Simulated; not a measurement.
ZnSnO₃ in space group R3c (No. 161; Zn on 6a, Sn on 6a, O on 18b), r²SCAN (plane waves, PAW), all energies at zero smearing, with the estimated change up to a 700 eV cutoff added, with one set of potentials and settings (totals compare only within such a set). Cell of 10 atoms (2 Zn, 2 Sn, 6 O): -22141.987 eV.

```
element                            reference phase  E (eV/atom)
-------  -----------------------------------------  -----------
Zn                   P6_3/mmc, 2 atoms in the cell   -3325.6729
Sn                      Fd-3m, 2 atoms in the cell   -6038.6401
O        C2/m, 4 atoms in the cell, spin-polarised    -566.0281
```

Formation energy per atom, worked out: (-22141.987 − 2×(-3325.6729) − 2×(-6038.6401) − 6×(-566.0281))/10 = -1.719 eV/atom (-166 kJ per mol of atoms), at 0 K, without zero-point energy or fitted corrections.

Symmetry was held in the r²SCAN relaxation. The references are the lowest solids computed at this level, not always the standard phases (solids in place of the gases). Spin–orbit coupling is left out wherever it is not named.

Potentials: the later of the program's two PAW sets.
